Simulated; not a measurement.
CsH (rock salt, Fm-3m) is relaxed with the unnamed program at the r²SCAN level (PAW). What lattice parameters of the conventional cell result?

a = 6.381 Å.

Is it a metal or does it have a gap at this level?

A gap of 2.68 eV, direct.

The workflow started from a Materials Project entry (that database holds measured and hypothetical structures alike); the Crystallography Open Database files this formula in space group No. 225, but the cells were not matched. Whether it is the stable phase at ambient conditions was not checked. Symmetry was held in the r²SCAN relaxation; phonons on a q-mesh show no instability. Spin–orbit coupling is left out wherever it is not named.

Potentials: the later of the program's two PAW sets.
